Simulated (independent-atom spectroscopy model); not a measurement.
Calculated: angle-resolved photoelectron peak ratio of a uniform film on a substrate, with effective attenuation lengths from TPP-2M inelastic mean free paths (nominal band gaps) corrected for elastic scattering by the single-scattering albedo, Dirac-Hartree-Slater cross sections, magic-angle geometry in the dipole approximation. Angles are from the surface normal. Film SnO₂ (6.32 g/cm³) on SiO₂ (2.2 g/cm³), photon energy 1486.7 eV, peaks Sn 3d5/2 (film) and Si 2s (substrate).

Attenuation lengths: 1.53 nm for the film peak in the film, 1.96 nm for the substrate peak in the film and 3.46 nm in the substrate.

Question: The model is R = R∞·[1 − exp(−d/(L_f cos θ))]/exp(−d/(L_s cos θ)), with L_f and L_s the lengths of the film and substrate peaks in the film, and R∞ = 7.718 the ratio of the two bulk signals. How thick is the film?

| emission angle (°) | film/substrate ratio |
| --- | --- |
| 0 | 10.4 |
| 10 | 10.6 |
| 20 | 11.3 |
| 30 | 12.7 |
| 40 | 15.1 |
| 45 | 17.1 |
| 50 | 19.9 |
| 55 | 24.1 |

Answer: d = 1.5 nm. At normal emission 1 − exp(−d/L_f) = 0.624 and exp(−d/L_s) = 0.464, which gives R ≈ 10.4.
